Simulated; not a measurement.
Here is the system:

TiPbO$_{3}$ (tetragonal-perovskite type, space group P4mm)

```xyz
5
Lattice="3.8419 0.0000 0.0000 0.0000 3.8419 0.0000 0.0000 0.0000 4.4871" Properties=species:S:1:pos:R:3 pbc="T T T"
Ti     1.9210     1.9210     2.1316
Pb     0.0000     0.0000     0.1059
O      1.9210     1.9210     3.8729
O      1.9210     0.0000     1.6697
O      0.0000     1.9210     1.6697
```

This relaxed cell (volume V₀) is scaled evenly in all directions, its shape held. The atoms relax within the cell's symmetry.

These are r2SCAN (plane waves to 500 eV, PAW, scalar-relativistic) values and carry that method's errors. k mesh 9×9×8 (Γ-centred), Fermi-Dirac smearing 0.05 eV. Energies are smeared free energies. Stress and pressure are positive under compression. Some relaxations began with atoms very close together and may have settled on another branch. With the shape held, the modulus is that of even scaling; a crystal free to change shape is softer. Spin-orbit coupling is left out, though Pb is heavy. TiPbO3 is run without spin polarisation. TiPbO3 was relaxed with its symmetry unable to fall. The zero of ΔE is the relaxed starting cell.

The scan covers V/V₀ from 0.900 to 1.100 in 11 points.

### Question
What is the fitted pressure derivative B₀′?

### Answer
5.9.

### Question
What bulk modulus at fixed cell shape B₀ follows from a third-order Birch-Murnaghan fit?

### Answer
105 GPa.

(A scan under strain: stresses follow from slopes of the energy per volume, elastic moduli from its curvatures.)
